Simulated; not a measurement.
Task: Each is relaxed and computed with r²SCAN in a plane-wave PAW code. Which is the only metal?
A. GeMo2C, P6_3/mmc (Ge on 2d, Mo on 4f, C on 2a)
B. SiCO4, I-4 (Si on 2a, C on 2c, O on 8g)
C. SiGeC2, P-4m2 (Si on 1a, C on 2g, Ge on 1c)
D. SiGe, Pmma (Si on 2e, Ge on 2f)

Result: A, GeMo2C, P6_3/mmc (Ge on 2d, Mo on 4f, C on 2a). GeMo2C: metal; SiGeC2: gap 1.80 eV (indirect); SiGe: gap 0.58 eV (indirect); SiCO4: gap 7.90 eV (indirect). Typed or built starts, not in the databases checked: GeMo2C, P6_3/mmc (Ge on 2d, Mo on 4f, C on 2a); SiGeC2, P-4m2 (Si on 1a, C on 2g, Ge on 1c); SiGe, Pmma (Si on 2e, Ge on 2f); SiCO4, I-4 (Si on 2a, C on 2c, O on 8g). All cells were relaxed under the symmetry of their starts (and spin orders); stability against distortions was not tested throughout. Rows with no word on spin ran without spin polarisation. Scalar-relativistic: spin–orbit coupling is off unless named, which matters more the heavier the elements.

Potentials: the earlier of the program's two PAW sets. The files were generated under PBE; for other functionals the program regenerates the frozen cores, and for LDA and PBEsol the local potential too.
